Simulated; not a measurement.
Level of theory: DFT PBE, scalar-relativistic, plane waves, PAW. All cells share a 420 eV cutoff and Γ-centred k meshes spaced at most 0.3 Å⁻¹ (0.19 for metals, 2π included).

These are static lattice energies at zero pressure. Larger cells and other orderings weren't all tried, so the list isn't exhaustive. The k mesh leaves about 4 meV/atom of noise in metals. Spin–orbit coupling is left out. No run is spin-polarised.

Which is lower for Hf₂Ru, the cubic Laves (C15) or the fluorite structure, and by how much?

The fluorite structure, by 933 meV/atom. It takes 21.6 Å³/atom against 19.5.

Time and hardware: 4 of the runs behind this (PBE cell relaxation) needed 14 to 79 s of wall time each, on 1 to 8 threads of Arm Neoverse V1 or Intel Xeon at 2.7 GHz. Shared hosts; development build.
